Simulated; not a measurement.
The relaxed structure here is a generated cell of BaTiO3: the first start was made by placing the elements on the sites of a structure type, and the end was not matched to a known phase here, so it may be hypothetical. Known forms of BaTiO3 include space group No. 99, 221.

One stationary structure of BaTiO3. Space group P4/mmm (No. 123). The numbers are results of PBEsol (plane waves to 420 eV, PAW, scalar-relativistic), not measurements.

```xyz
5
Lattice="4.7600 0.0000 0.0000 0.0000 4.7600 0.0000 0.0000 0.0000 3.4850" Properties=species:S:1:pos:R:3 pbc="T T T"
Ba     0.0000     0.0000     0.0000
O      2.3800     2.3800     1.7425
O      0.0000     2.3800     1.7425
Ti     2.3800     2.3800     0.0000
O      2.3800     0.0000     1.7425
```

```json
{
  "volume_per_atom": "15.79 Å³",
  "band_gap": "no gap: a half-metal at this level (one spin channel is gapped at the Fermi level)",
  "Density of states at the Fermi level": "about 0.70 states/eV/atom (0.05 eV Fermi–Dirac broadening, 10×10×13 k-mesh)",
  "magnetic_moment": "net 0.00 μB/atom, spin-polarised, with opposite induced moments",
  "shortest_distances": "O–Ti 1.74 Å; O–O 2.38 Å; Ba–O 2.95 Å; Ba–Ti 3.37 Å",
  "k-mesh": "10×10×13"
}
```

Spin state reached: spin-polarised, with opposite induced moments (net 0.00 μB/atom); other spin orders were not run from this start. No Hubbard U is applied.

The run could not lose the symmetry of its start: the end is stationary, and may be a saddle point rather than a minimum.

All atoms sit on sites fixed by symmetry, so only the cell could relax.

It was reached from a disturbed copy of a Pm-3m (No. 221) cell (cubic perovskite type), against which it lies +2.00 eV/atom.
